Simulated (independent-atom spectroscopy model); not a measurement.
**Ion backscattering of ScP₄Ru₆**

Material: ScP₄Ru₆, density 8.567 g/cm³ (from a DFT-relaxed cell). Simulated ion backscattering from a thin film (Rutherford cross sections with L'Ecuyer screening, mean atomic weights, no energy loss or resonances); ideal resolution, and atoms about as light as the ion give no peak.

Conditions: 2 MeV ⁴He ions, scattering angle 150°.

| energy (keV) | assignment | relative intensity | kinematic factor | cross section (b/sr) |
| --- | --- | --- | --- | --- |
| 1231 | P | 7.6 | 0.6156 | 0.325 |
| 1433 | Sc | 3.8 | 0.7166 | 0.645 |
| 1725 | Ru | 100.0 | 0.8625 | 2.85 |

Question: How do the shares of the listed intensity compare with the atomic fractions?

Answer: Ru: 89.8 % of the intensity, 54.5 % of the atoms; P: 6.8 % of the intensity, 36.4 % of the atoms; Sc: 3.4 % of the intensity, 9.1 % of the atoms. The Rutherford cross section grows roughly as Z².
